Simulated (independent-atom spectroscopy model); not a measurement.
Angle-resolved photoemission from 3.4 nm WS₂ on GaN

Model calculation of the angle-resolved photoelectron peak ratio of a uniform film on a substrate, with effective attenuation lengths from TPP-2M inelastic mean free paths (nominal band gaps) corrected for elastic scattering by the single-scattering albedo, Dirac-Hartree-Slater cross sections, magic-angle geometry in the dipole approximation. Angles are from the surface normal. Film WS₂ (7.45 g/cm³) on GaN (6.15 g/cm³), photon energy 5414.7 eV, peaks W 3d5/2 (film) and Ga 2s (substrate).

Attenuation lengths: 4.45 nm for the film peak in the film, 5.00 nm for the substrate peak in the film and 5.36 nm in the substrate.

The ratio is R = R∞·[1 − exp(−d/(L_f cos θ))]/exp(−d/(L_s cos θ)), with L_f and L_s the first two lengths and R∞ = 1.445 the ratio of the bulk signals, which holds the third.

```tsv
emission angle (°)	film/substrate ratio
0	1.52
10	1.56
20	1.66
30	1.86
40	2.22
45	2.50
50	2.90
55	3.48
```
